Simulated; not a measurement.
A run. Input:

Input:
```yaml
crystal:
  lattice:
    - [-3.0085772199, 3.0085772199, 5.9515150125]
    - [3.0085772199, -3.0085772199, 5.9515150125]
    - [3.0085772199, 3.0085772199, -5.9515150125]
  atoms:
    - { symbol: Zn, position: [0.0, 0.0, 0.0] }
    - { symbol: Ga, position: [0.5, 0.5, 0.0] }
    - { symbol: Ga, position: [0.25, 0.75, 0.5] }
    - { symbol: Te, position: [0.3975998058, 0.8943894902, 0.0268929374] }
    - { symbol: Te, position: [0.1056105098, 0.1325034472, 0.5032103157] }
    - { symbol: Te, position: [0.8674965528, 0.3707068685, 0.9731070626] }
    - { symbol: Te, position: [0.6292931315, 0.6024001942, 0.4967896843] }
kpoints:
  mp_grid: { grid: [7, 7, 7] }
hamiltonian:
  xc: r2scan
  pseudopotentials: { paw: { folder: ./paw }, kind: paw }
scf:
  occupations: { method: gaussian, width: 0.01 }
relax:
  f_tol: 0.01
  max_steps: 60
  cell: { stress_tol: 0.008 }
output: { eigenvalues: true }
```

Output (shortened):

```
Pseudopotential: Zn, paw, valence charge 12
Pseudopotential: Ga, paw, valence charge 13
Pseudopotential: Te, paw, valence charge 16
Functional definition: r2SCAN
Crystal: 7 atoms, lattice volume = 215.481 Å³
Basis set: ecut = 500 eV, 5501 PW (Γ), exchange–correlation on 216×216×216 points (64 copies of the dense FFT grid, shifted against one another)
Bands: 62, of which v1, the nominal top of the filled ones, is band 51 counted from 1 (50 counted from 0)
Symmetry: 4 space group operations
Space group: I-4 (ITA 82), of the structure as read, at distance tolerance 6.0e-5 Å
k-points: 52 of 343 (time reversal used)
iter 1 solved again at ethr=1.49e-3 eV; its pass at ethr=3.10e-3 eV (dr2=1.52e0 eV) is discarded
SCF iter   1: F=—  HF=-38889.102477 eV  |F-HF|=—  |Δ(HF+E_count)|=         —  Δρ=3.64e-2  dr2=1.54e0  dr2_τ=1.76e-2  ethr=1.49e-3  ⟨swp⟩=2.3  Hψ=17497  notcnv=0
preconditioner: auto → Resta (q_TF=auto, 2.409 Å⁻¹)
SCF iter   2: F=—  HF=-38889.110822 eV  |F-HF|=—  |Δ(HF+E_count)|=   8.34e-3  Δρ=1.70e-2  dr2=3.51e-1  dr2_τ=3.40e-3  ethr=1.49e-3  ⟨swp⟩=3.0  Hψ=5108  notcnv=0
SCF iter   3: F=—  HF=-38889.161587 eV  |F-HF|=—  |Δ(HF+E_count)|=   5.08e-2  Δρ=9.67e-3  dr2=1.14e-1  dr2_τ=1.40e-3  ethr=3.44e-4  ⟨swp⟩=2.1  Hψ=4984  notcnv=0  defer=222
SCF iter   4: F=—  HF=-38889.128779 eV  |F-HF|=—  |Δ(HF+E_count)|=   3.28e-2  Δρ=2.22e-3  dr2=9.06e-3  dr2_τ=7.82e-5  ethr=1.12e-4  ⟨swp⟩=3.0  Hψ=4497  notcnv=0  defer=222
SCF iter   5: F=—  HF=-38889.130532 eV  |F-HF|=—  |Δ(HF+E_count)|=   1.75e-3  Δρ=9.64e-4  dr2=1.72e-3  dr2_τ=1.42e-5  ethr=8.88e-6  ⟨swp⟩=3.0  Hψ=5948  notcnv=0  defer=222
SCF iter   6: F=—  HF=-38889.130365 eV  |F-HF|=—  |Δ(HF+E_count)|=   1.67e-4  Δρ=2.20e-4  dr2=1.60e-4  dr2_τ=3.07e-6  ethr=1.69e-6  ⟨swp⟩=2.0  Hψ=4964  notcnv=0  defer=222
SCF iter   7: F=—  HF=-38889.130417 eV  |F-HF|=—  |Δ(HF+E_count)|=   5.16e-5  Δρ=1.13e-4  dr2=2.57e-5  dr2_τ=1.97e-7  ethr=1.57e-7  ⟨swp⟩=2.0  Hψ=4622  notcnv=0  defer=222
SCF iter   8: F=—  HF=-38889.130427 eV  |F-HF|=—  |Δ(HF+E_count)|=   1.08e-5  Δρ=2.35e-5  dr2=1.01e-6  dr2_τ=1.75e-8  ethr=2.52e-8  ⟨swp⟩=2.0  Hψ=4058  notcnv=0  defer=222
SCF iter  10: F=-38889.130428 eV  HF=-38889.130428 eV  |F-HF|=1.26e-8  |Δ(HF+E_count)|=   4.41e-8  Δρ=2.14e-6  dr2=9.63e-9  dr2_τ=1.27e-10  ethr=9.80e-11  ⟨swp⟩=12.7  Hψ=15572  notcnv=0
SCF 1 converged in 10 iterations: F = -38889.130428 eV  dr2 = 9.63e-9
relax step   1: F+E_penalty+E_count = -38889.13042807 eV  Δ(F+E_penalty+E_count) = +0.000e0 eV  max|allowed force component| = 1.757e-3 eV/Å  Δτ_max = 0.0000 Å  P = +0.010 GPa  Ω = 215.481 Å³  (10 SCF iters, dr2 threshold 1.00e-7 eV, accepted)
Crystal: 7 atoms, lattice volume = 215.672 Å³
iter 1 solved again at ethr=1.60e-8 eV; its pass at ethr=3.10e-3 eV (dr2=1.63e-5 eV) is discarded
SCF iter   1: F=—  HF=-38889.130309 eV  |F-HF|=—  |Δ(HF+E_count)|=         —  Δρ=7.15e-5  dr2=1.85e-5  dr2_τ=8.89e-5  ethr=1.60e-8  ⟨swp⟩=4.0  Hψ=13936  notcnv=0
preconditioner: auto → Resta (q_TF=auto, 2.408 Å⁻¹)
SCF iter   2: F=—  HF=-38889.130390 eV  |F-HF|=—  |Δ(HF+E_count)|=   8.18e-5  Δρ=4.65e-5  dr2=2.90e-6  dr2_τ=4.49e-8  ethr=1.60e-8  ⟨swp⟩=3.0  Hψ=6936  notcnv=0
SCF iter   3: F=—  HF=-38889.130387 eV  |F-HF|=—  |Δ(HF+E_count)|=   3.07e-6  Δρ=2.24e-5  dr2=6.93e-7  dr2_τ=1.13e-8  ethr=2.84e-9  ⟨swp⟩=2.0  Hψ=4991  notcnv=0
SCF iter   4: F=—  HF=-38889.130388 eV  |F-HF|=—  |Δ(HF+E_count)|=   3.07e-7  Δρ=8.11e-6  dr2=8.80e-8  dr2_τ=1.51e-9  ethr=6.79e-10  ⟨swp⟩=2.0  Hψ=4935  notcnv=0
SCF iter   5: F=—  HF=-38889.130388 eV  |F-HF|=—  |Δ(HF+E_count)|=   3.62e-8  Δρ=2.14e-6  dr2=9.11e-9  dr2_τ=1.57e-10  ethr=8.63e-11  ⟨swp⟩=2.0  Hψ=4799  notcnv=0
SCF iter   6: F=—  HF=-38889.130388 eV  |F-HF|=—  |Δ(HF+E_count)|=   5.45e-9  Δρ=1.14e-6  dr2=1.86e-9  dr2_τ=2.20e-11  ethr=8.93e-12  ⟨swp⟩=2.0  Hψ=4597  notcnv=0
SCF iter   7: F=-38889.130388 eV  HF=-38889.130388 eV  |F-HF|=5.82e-11  |Δ(HF+E_count)|=  4.37e-11  Δρ=5.14e-7  dr2=3.87e-10  dr2_τ=4.15e-12  ethr=1.00e-12  ⟨swp⟩=7.0  Hψ=13879  notcnv=0
SCF 2 converged in 7 iterations: F = -38889.130388 eV  dr2 = 3.87e-10
relax step   2: F+E_penalty+E_count = -38889.13038763 eV  Δ(F+E_penalty+E_count) = +4.044e-5 eV  max|allowed force component| = 5.093e-3 eV/Å  Δτ_max = 0.0018 Å  P = -0.008 GPa  Ω = 215.672 Å³  energy of the carried Pulay correction = -3.166e-5 eV  (7 SCF …
Crystal: 7 atoms, lattice volume = 215.563 Å³
iter 1 solved again at ethr=6.43e-9 eV; its pass at ethr=3.10e-3 eV (dr2=6.56e-6 eV) is discarded
SCF iter   1: F=—  HF=-38889.130387 eV  |F-HF|=—  |Δ(HF+E_count)|=         —  Δρ=4.70e-5  dr2=7.41e-6  dr2_τ=3.88e-5  ethr=6.43e-9  ⟨swp⟩=4.0  Hψ=13916  notcnv=0
preconditioner: auto → Resta (q_TF=auto, 2.408 Å⁻¹)
SCF iter   2: F=—  HF=-38889.130419 eV  |F-HF|=—  |Δ(HF+E_count)|=   3.24e-5  Δρ=3.03e-5  dr2=1.18e-6  dr2_τ=1.86e-8  ethr=6.43e-9  ⟨swp⟩=3.0  Hψ=6552  notcnv=0
SCF iter   3: F=—  HF=-38889.130420 eV  |F-HF|=—  |Δ(HF+E_count)|=   3.21e-7  Δρ=1.42e-5  dr2=2.62e-7  dr2_τ=4.48e-9  ethr=1.16e-9  ⟨swp⟩=2.5  Hψ=4825  notcnv=0
SCF iter   4: F=—  HF=-38889.130420 eV  |F-HF|=—  |Δ(HF+E_count)|=   1.14e-7  Δρ=5.14e-6  dr2=3.49e-8  dr2_τ=5.97e-10  ethr=2.57e-10  ⟨swp⟩=2.0  Hψ=5328  notcnv=0
SCF iter   5: F=—  HF=-38889.130420 eV  |F-HF|=—  |Δ(HF+E_count)|=   1.35e-8  Δρ=1.38e-6  dr2=3.57e-9  dr2_τ=6.43e-11  ethr=3.43e-11  ⟨swp⟩=2.0  Hψ=4913  notcnv=0
SCF iter   6: F=—  HF=-38889.130420 eV  |F-HF|=—  |Δ(HF+E_count)|=   2.08e-9  Δρ=7.20e-7  dr2=7.48e-10  dr2_τ=9.24e-12  ethr=3.50e-12  ⟨swp⟩=2.0  Hψ=4316  notcnv=0
SCF iter   7: F=—  HF=-38889.130420 eV  |F-HF|=—  |Δ(HF+E_count)|=  1.46e-11  Δρ=3.10e-7  dr2=1.39e-10  dr2_τ=1.60e-12  ethr=1.00e-12  ⟨swp⟩=2.0  Hψ=4836  notcnv=0
SCF iter   8: F=—  HF=-38889.130420 eV  |F-HF|=—  |Δ(HF+E_count)|=  5.82e-11  Δρ=7.90e-8  dr2=1.20e-11  dr2_τ=1.19e-13  ethr=1.00e-12  ⟨swp⟩=1.0  Hψ=3224  notcnv=0
SCF iter   9: F=-38889.130420 eV  HF=-38889.130420 eV  |F-HF|=7.28e-12  |Δ(HF+E_count)|=  2.91e-11  Δρ=1.81e-8  dr2=7.31e-13  dr2_τ=9.82e-15  ethr=1.00e-12  ⟨swp⟩=7.8  Hψ=15722  notcnv=0
SCF 3 converged in 9 iterations: F = -38889.130420 eV  dr2 = 7.31e-13
relax step   3: F+E_penalty+E_count = -38889.13041992 eV  Δ(F+E_penalty+E_count) = +8.149e-6 eV  max|allowed force component| = 1.801e-4 eV/Å  Δτ_max = 0.0006 Å  P = +0.000 GPa  Ω = 215.563 Å³  energy of the carried Pulay correction = -1.364e-5 eV  (9 SCF iters, accepted)
Crystal: 7 atoms, lattice volume = 215.563 Å³
iter 1 solved again at ethr=7.83e-7 eV; its pass at ethr=3.10e-3 eV (dr2=7.99e-4 eV) is discarded
SCF iter   1: F=—  HF=-38889.130439 eV  |F-HF|=—  |Δ(HF+E_count)|=         —  Δρ=2.40e-6  dr2=9.21e-9  dr2_τ=9.05e-10  ethr=7.83e-7  ⟨swp⟩=5.0  Hψ=23036  notcnv=0
preconditioner: auto → Resta (q_TF=auto, 2.408 Å⁻¹)
SCF iter   2: F=—  HF=-38889.130434 eV  |F-HF|=—  |Δ(HF+E_count)|=   4.93e-6  Δρ=1.56e-6  dr2=4.13e-9  dr2_τ=7.71e-10  ethr=9.03e-12  ⟨swp⟩=4.0  Hψ=10096  notcnv=0
SCF iter   3: F=—  HF=-38889.130434 eV  |F-HF|=—  |Δ(HF+E_count)|=  7.93e-10  Δρ=9.69e-7  dr2=1.53e-9  dr2_τ=9.80e-11  ethr=4.05e-12  ⟨swp⟩=1.7  Hψ=4066  notcnv=0
SCF iter   4: F=—  HF=-38889.130434 eV  |F-HF|=—  |Δ(HF+E_count)|=  3.78e-10  Δρ=2.26e-7  dr2=7.84e-11  dr2_τ=3.60e-12  ethr=1.50e-12  ⟨swp⟩=2.0  Hψ=6197  notcnv=0
SCF iter   5: F=—  HF=-38889.130434 eV  |F-HF|=—  |Δ(HF+E_count)|=  4.37e-11  Δρ=1.32e-7  dr2=3.44e-11  dr2_τ=1.50e-12  ethr=1.00e-12  ⟨swp⟩=2.0  Hψ=3881  notcnv=0
SCF iter   6: F=-38889.130434 eV  HF=-38889.130434 eV  |F-HF|=2.91e-11  |Δ(HF+E_count)|=    0.00e0  Δρ=2.71e-8  dr2=1.22e-12  dr2_τ=5.47e-14  ethr=1.00e-12  ⟨swp⟩=6.0  Hψ=15919  notcnv=0
SCF 4 converged in 6 iterations: F = -38889.130434 eV  dr2 = 1.22e-12
relax step   4: F+E_penalty+E_count = -38889.13043406 eV  Δ(F+E_penalty+E_count) = -1.414e-5 eV  max|allowed force component| = 1.790e-4 eV/Å  Δτ_max = 0.0000 Å  P = +0.000 GPa  Ω = 215.563 Å³  stress off target by 2.08e-3 GPa  SCF on the basis re-selected at …
basis re-selected at this cell: Δ(F+E_penalty+E_count) = -1.414e-5 eV, ΔP = +0.000 GPa vs the last step
the relaxation is at rest under the 4 symmetry operations that the run kept from its start: a minimum is not shown …
SCF converged after 6 iterations
Stability not checked: this state was not tested for a lower state beside it, because too few of the mixer's solves of this state at the end of the SCF gave a …
Free energy (F): -38889.130434 eV
Harris-Foulkes:  -38889.130434 eV  (|F-HF|=2.91e-11)
Internal energy: -38889.130434 eV  (E = F + TS)
E sigma→0 (E₀):  -38889.130434 eV
Fermi energy:    7.406473 eV
--- Per-component energies (eV) ---
  E_band       = -1338.055561
  E_kinetic    = 1052.602354
  E_local      = -12596.980597  (includes V_loc(G=0)·N_el)
  E_nonlocal   = 908.785115
  E_hartree    = 6389.759597
  E_xc         = -633.568839
  E_vxc        = -595.189972  (∫ρ·V_xc dr)
  E_paw        = -24716.060999  (= ΣΔE_a)
  E_vpaw       = -2921.234189  (= ΣTr[D̂ρ^β])
  E_aug_tail   = 0.000224  (compensation charges beyond the density's cutoff)
  E_vtau       = 34.442274  (kinetic-family band-sum trace: ∫τ·v_τ [+ j·A + Jᵃ·Aᵃ] dr)
  E_ewald      = -9293.318036
  E_core_change = -0.349253  (= ΣΔE_core)
  E_smearing   =  0.000000  (= −TS)
  E_closure    = 0.000000  (closes the sum)
  Σ components = -38889.130434   (vs F -38889.130434, Δ=0.00e0)
  [band-id]    e_kinetic+e_local+e_nonlocal+2·e_hartree+e_vxc+e_vpaw+e_augmentation_tail+e_vtau = -1338.055596   (vs E_band -1338.055561, Δ=-3.49e-5)
--- Forces (eV/Å), atoms counted from 1 ---
  atom   1  Zn     0.00000000     0.00000000     0.00000000
  atom   2  Ga     0.00000000     0.00000000     0.00000000
  atom   3  Ga     0.00000000     0.00000000     0.00000000
  atom   4  Te     0.00017588    -0.00003824     0.00017904
  atom   5  Te    -0.00003824    -0.00017588    -0.00017904
  atom   6  Te    -0.00017588     0.00003824     0.00017904
  atom   7  Te     0.00003824     0.00017588    -0.00017904
  max |Σ_I F_I| component: 1.00e-16 eV/Å
--- Stress (GPa, compression-positive) ---
        0.001554       0.000000       0.000000
        0.000000       0.001554       0.000000
        0.000000       0.000000      -0.002082
  P = ⅓ Tr σ = 0.0003 GPa (0.003 kbar)
--- Band table (eV; the first three rows and the last of 52) ---
  k-point 0: bands = ["-30.4930", "-30.4921", "-30.4907", "-30.4907", "-30.4881", "-30.4875", "-30.4874", "-30.4874", "-30.4084", "-30.4075", "-30.4071", "-30.4071", "-30.3815", "-30.3809", "-30.3800", "-30.3800", "-30.3614", "-30.3605", "-30.3601", …
  k-point 1: bands = ["-30.4927", "-30.4920", "-30.4909", "-30.4908", "-30.4881", "-30.4876", "-30.4875", "-30.4874", "-30.4083", "-30.4075", "-30.4072", "-30.4072", "-30.3814", "-30.3809", "-30.3801", "-30.3800", "-30.3613", "-30.3605", "-30.3602", …
  k-point 2: bands = ["-30.4923", "-30.4917", "-30.4913", "-30.4910", "-30.4880", "-30.4878", "-30.4876", "-30.4873", "-30.4080", "-30.4076", "-30.4073", "-30.4072", "-30.3814", "-30.3808", "-30.3801", "-30.3801", "-30.3611", "-30.3605", "-30.3603", …
  k-point 51: bands = ["-30.4927", "-30.4926", "-30.4907", "-30.4907", "-30.4882", "-30.4876", "-30.4875", "-30.4871", "-30.4081", "-30.4077", "-30.4072", "-30.4072", "-30.3820", "-30.3803", "-30.3800", "-30.3800", "-30.3619", "-30.3602", "-30.3601", …
--- Relaxed structure (3 steps of the walk, 2 accepted, 1 SCFs on fresh bases) ---
  F+E_penalty+E_count = -38889.13043406 eV   max|allowed force component| = 1.790e-4 eV/Å   (the final SCF, on the basis selected at the relaxed cell)
  cell:  # Å, volume = 215.5633 Å³
    - [-3.009198019602528, 3.009198019602528, 5.951321140421799]
    - [3.009198019602528, -3.009198019602528, 5.951321140421799]
    - [3.009198019602528, 3.009198019602528, -5.951321140421799]
  atoms:
    - { symbol: Zn, position: [-4.772259685057405e-17, 2.0107344276192342e-17, 0.0] }
    - { symbol: Ga, position: [0.5000000000000001, 0.5000000000000001, 0.0] }
    - { symbol: Ga, position: [0.25, 0.7500000000000002, 0.5000000000000001] }
    - { symbol: Te, position: [0.39751195660804944, 0.8943021615938826, 0.0267796205336715] }
    - { symbol: Te, position: [0.10569783840611743, 0.13247745893978893, 0.5032097950141667] }
    - { symbol: Te, position: [0.867522541060211, 0.37073233607437783, 0.9732203794663284] }
    - { symbol: Te, position: [0.6292676639256222, 0.6024880433919508, 0.49679020498583315] }
```

Cost: very roughly 15 core-minutes on shared cores.

The workflow started from a Materials Project entry (that database holds measured and hypothetical structures alike); the Crystallography Open Database copy checked does not list it. Whether it is the stable phase at ambient conditions was not checked. Symmetry was held in the r²SCAN relaxation; its stability against distortions is not shown here. Scalar-relativistic: spin–orbit coupling is off unless named, which matters more the heavier the elements.

Potentials: the earlier of the program's two PAW sets. The files were generated under PBE; for other functionals the program regenerates the frozen cores, and for LDA and PBEsol the local potential too.

The program is a plane-wave DFT code.
